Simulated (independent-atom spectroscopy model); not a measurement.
## Electron backscattering and penetration of BaEr₂O₄

Material: BaEr₂O₄, density 8.363 g/cm³ (from a DFT-relaxed cell). Simulated by single-scattering Monte Carlo in a thick homogeneous target (6000 tracks per energy, so values carry statistical noise): Dirac partial-wave elastic cross sections of free atoms and continuous slowing down by the Joy-Luo formula, without straggling or secondary electrons. Tracks are followed down to 3 % of the beam energy or 100 eV, whichever is larger.

Beam tilt 30° from the normal.

```tsv
beam (keV)	backscatter coefficient	mean exit energy / beam energy	depth holding 99 % of tracks (nm)	median deposition depth (nm)	radius holding 90 % of exits (nm)
2	0.41	0.71	37	10	18
3	0.42	0.73	66	18	31
7	0.43	0.74	220	62	110
```

Run: 0.36 s of CPU time on 1 thread of Intel(R) Xeon(R) Processor @ 2.60GHz (shared host), peak memory 0.87 GiB.
